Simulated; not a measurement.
A scan (energy against volume; even scaling of the relaxed cell, symmetry kept) gave these values. Calculation: PBEsol (plane waves to 420 eV, PAW, scalar-relativistic).

| Item | Result |
|---|---|
| Bulk modulus B₀ (third-order Birch-Murnaghan fit) | 25.0 GPa |
| Pressure derivative B₀′ (fit) | 4.7 |
| Equilibrium volume of the fit | 35.48 Å³/atom |

Task: Of these crystals, all scanned alike, which one is it?
(A) hypothetical Ag₂S (anti-fluorite)
(B) HfO₂ (fluorite)
(C) CsPbCl₃ (cubic perovskite)
(D) Cu (fcc, Cu type)

Result: C, CsPbCl₃ (cubic perovskite). The others have, for the bulk modulus: HfO2 264 GPa, Ag2S 82.1 GPa, Cu 168 GPa

Ag2S was placed on the fluorite prototype; in this space group it isn't among the measured cells at hand, so it is a hypothetical phase, unless it forms under other conditions; the measured ambient cells at hand have space group No. 14. All were relaxed with their symmetry unable to fall. At this level the bands of Ag2S touch or barely overlap. Cu is run without spin polarisation. HfO2 is run without spin polarisation. Spin-orbit coupling is left out. This is a high-temperature form of CsPbCl3. This is a high-temperature form of HfO2.

(A scan under strain: stresses follow from slopes of the energy per volume, elastic moduli from its curvatures.)
